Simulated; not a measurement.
Zn₂O₅ and its competing phases

Method: DFT PBE, scalar-relativistic, plane waves, PAW. All cells share a 420 eV cutoff and Γ-centred k meshes spaced about 0.3 Å⁻¹ or finer (0.25 for metals, 2π included). Spin is collinear in cells that carry moments; the others ran without spin or lost their moments.

Formation energies are uncorrected and refer to the elements' standard structures at the same level (O₂ as a molecule).

Temperature and zero-point effects are left out. Weakly bound directions are ill-defined at this level, which has no dispersion term (Zn2O5 P-3m1). The magnetic state reached may not be the lowest.

The competitors are the elements and 3 reference phases of this chemical system (from databases or known types: Zn5O12, ZnO, ZnO2), relaxed at the same level; other known phases may be missing.

The candidate was reached from: a cell proposed by chemical analogy.

```cif
data_structure
_symmetry_space_group_name_H-M 'P-3m1'
_symmetry_Int_Tables_number 164
_cell_length_a 3.3935
_cell_length_b 3.3935
_cell_length_c 23.7838
_cell_angle_alpha 90.000
_cell_angle_beta 90.000
_cell_angle_gamma 120.000
_cell_volume 237.19
loop_
_atom_site_label
_atom_site_type_symbol
_atom_site_symmetry_multiplicity
_atom_site_Wyckoff_symbol
_atom_site_fract_x
_atom_site_fract_y
_atom_site_fract_z
_atom_site_occupancy
Zn1 Zn 2 d 0.66667 0.33333 0.85301 1
Zn2 Zn 2 d 0.66667 0.33333 0.05027 1
O1 O 2 d 0.33333 0.66667 0.85080 1
O2 O 2 d 0.33333 0.66667 0.04956 1
O3 O 2 d 0.66667 0.33333 0.69783 1
O4 O 2 d 0.66667 0.33333 0.64659 1
O5 O 2 c 0.00000 0.00000 0.47438 1
```

The lowest competing mixture at this composition:

```
 phase       space group             source  share of atoms  ΔE_f (eV/atom)
O₂ gas                 -            element          0.4286           0.000
   ZnO  P6_3mc (No. 186)  Materials Project          0.5714          -1.424
```

Problem. What are the hull's energy here, the candidate's formation energy and its margin?

Solution. The hull lies at -0.814 eV/atom, the weighted sum of the last column. The candidate has -0.749 eV/atom, which is 65 meV/atom above it. At finite temperature the entropy of the gas favours decomposition further. It holds O–O pairs (shortest 1.22 Å, as in O₂). It carries opposed moments near 0.6 μB on the magnetic atoms, averaged by element; signs in the order of the file 0 0 0 0 0 0 0 0 + + + + − −.
